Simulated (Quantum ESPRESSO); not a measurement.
Field gradients of ZrZnF$_{6}$ from the PAW reconstruction of the field gradient on a scalar-relativistic PBE ground state (a modified build of Quantum ESPRESSO, JTH datasets). The input of pw.x:

```
&CONTROL
  calculation = 'scf'
  prefix = 'x'
  pseudo_dir = './pseudo'
  outdir = './out'
  tprnfor = .true.
/
&SYSTEM
  ibrav = 0
  nat = 8
  ntyp = 3
  ecutwfc = 45
  ecutrho = 180
  occupations = 'fixed'
  nbnd = 37
/
&ELECTRONS
  conv_thr = 1e-11
/
ATOMIC_SPECIES
Zr 91.224 Zr.GGA_PBE-JTH.UPF
Zn 65.380 Zn.GGA_PBE-JTH.UPF
F 18.998 F.GGA_PBE-JTH.UPF
CELL_PARAMETERS angstrom
    0.000000000000     4.028895000000     4.028895000000
    4.028895000000     0.000000000000     4.028895000000
    4.028895000000     4.028895000000     0.000000000000
ATOMIC_POSITIONS crystal
Zr     0.000000000000     0.000000000000     0.000000000000
Zn     0.500000000000     0.500000000000     0.500000000000
F      0.745175859708     0.254824140292     0.254824140292
F      0.254824140292     0.745175859708     0.745175859708
F      0.254824140292     0.745175859708     0.254824140292
F      0.745175859708     0.254824140292     0.745175859708
F      0.254824140292     0.254824140292     0.745175859708
F      0.745175859708     0.745175859708     0.254824140292
K_POINTS automatic
5 5 5 0 0 0
```
The cell was made here from a computed Materials Project entry: F3 and its equivalents moved by 0.04 Å along (1.00, 0.00, 0.00), space group kept. The parent is ZrZnF6 in Fm-3m; whether this form has been observed was not checked. Stability against distortions was not tested. The run has no spin polarisation.

Vzz is the sum of three terms, each taken along its main axis: the smooth valence density, the ions (nucleus and frozen core) with the augmentation charges of all other spheres, and the all-electron minus smooth density in the atom's own sphere. The split hangs on the datasets.  Cores are frozen. Against all-electron runs on small test molecules, this scheme's |Vzz| missed by −6 to +4 % (−29 % in KF) on F.

| site | smooth valence density | ions and other spheres | own sphere | Vzz (a.u.) |
|---|---|---|---|---|
| F (atoms 3, 4, 5, 6, 7, 8) | -0.489 | 0.655 | ___ | ___ |

Question: Some entries are withheld; supply them.

Answer: 
- F (atoms 3, 4, 5, 6, 7, 8), own sphere: 0.709
- F (atoms 3, 4, 5, 6, 7, 8), Vzz (a.u.): 0.876
